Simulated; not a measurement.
Relaxed PbS (rock salt):

```
PbS
1.0
    0.00000     6.00918     6.00918
    3.00459     0.00000     3.00459
    3.00459     3.00459     0.00000
Pb S
2 2
Direct
  0.00000   0.00000   0.00000
  0.50000   0.00000   0.00000
  0.25000   0.50000   0.50000
  0.75000   0.50000   0.50000
```

A phonon eigenvector at L = (0.5, 0.0, 0.0) is frozen into this cell: atom i moves by Q times the vector below, so Q is the largest atomic displacement, in Å. The cell is held. (q is in reciprocal vectors of the primitive cell; the cell shown is doubled to hold the pattern.)

| atom | x | y | z |
|---|---|---|---|
| Pb1 | -0.577 | 0.577 | 0.577 |
| Pb2 | 0.577 | -0.577 | -0.577 |

Atoms not listed stay in place.

Method: PBE (plane waves to 420 eV, PAW, scalar-relativistic). k mesh 5×10×10 (Γ-centred), Fermi-Dirac smearing 0.05 eV. E stands for the smeared free energy. PbS was relaxed with its symmetry unable to fall. Spin-orbit coupling is left out, though Pb is heavy. The relaxation of PbS began in P3_121 and ended in this group. ΔE is measured from the undisplaced structure.

| Q (Å) | ΔE (meV/cell) | −dE/dQ from forces (eV/Å) |
|---|---|---|
| -0.180 | 259.1 | 2.857 |
| -0.150 | 180.3 | 2.392 |
| -0.120 | 115.6 | 1.921 |
| -0.090 | 65.1 | 1.445 |
| -0.060 | (withheld) | 0.965 |
| -0.030 | (withheld) | 0.483 |
| 0.000 | 0.0 | 0.000 |
| 0.030 | (withheld) | -0.483 |
| 0.060 | (withheld) | -0.965 |
| 0.090 | 65.1 | -1.445 |
| 0.120 | 115.6 | -1.921 |
| 0.150 | 180.3 | -2.392 |
| 0.180 | 259.1 | -2.857 |

Problem. Complete the blanks.

Solution. 
- -0.060, ΔE (meV/cell): 29.0
- -0.030, ΔE (meV/cell): 7.2
- 0.030, ΔE (meV/cell): 7.2
- 0.060, ΔE (meV/cell): 29.0

(For displaced atoms, the force is minus the slope of the energy, and its curvature is a force constant, which sets phonon frequencies.)
